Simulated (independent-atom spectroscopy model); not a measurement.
X-ray reflectivity of HfO₂ / LiNbO₃ / Ti / SiC

Model calculation of the specular X-ray reflectivity by Parratt recursion with Névot-Croce roughness and Henke factors; no beam divergence or background; θ is the grazing angle of incidence, not 2θ. Photon energy 8047.8 eV; layers from the top.

```csv
layer,density (g/cm³),thickness (nm),roughness of its top (nm)
HfO₂,9.49,8.83,0.3
LiNbO₃,4.31,22.7,0.91
Ti,4.52,40.8,0.58
SiC,3.21,substrate,0.85
```

(θ (°), log₁₀ R): (0.060, -0.01), (0.070, -0.01), (0.080, -0.01), (0.090, -0.01), (0.100, -0.02), (0.110, -0.02), (0.120, -0.02), (0.130, -0.02), (0.140, -0.02), (0.150, -0.02), (0.160, -0.03), (0.170, -0.03), (0.180, -0.03), (0.190, -0.03), (0.200, -0.03), (0.210, -0.04), (0.220, -0.04), (0.230, -0.04), (0.240, -0.05), (0.250, -0.05), (0.260, -0.05), (0.270, -0.06), (0.280, -0.07), (0.290, -0.08), (0.300, -0.11), (0.310, -0.14), (0.320, -0.16), (0.330, -0.17), (0.340, -0.19), (0.350, -0.23), (0.360, -0.26), (0.370, -0.28), (0.380, -0.33), (0.390, -0.38), (0.400, -0.40), (0.410, -0.42), (0.420, -0.47), (0.430, -0.54), (0.440, -0.59), (0.450, -0.63), (0.460, -0.69), (0.470, -0.78), (0.480, -0.88), (0.490, -0.95), (0.500, -1.00), (0.510, -1.07), (0.520, -1.18), (0.530, -1.29), (0.540, -1.36), (0.550, -1.42), (0.560, -1.51), (0.570, -1.66), (0.580, -1.84), (0.590, -1.96), (0.600, -2.00), (0.610, -2.06), (0.620, -2.20), (0.630, -2.32), (0.640, -2.30), (0.650, -2.21)

The reflectivity stays below one half from 0.38° on. Away from its ends the grid shows 1 minimum deeper than 0.02 in log₁₀ R, and log₁₀ R is -2.2 at 0.65°.
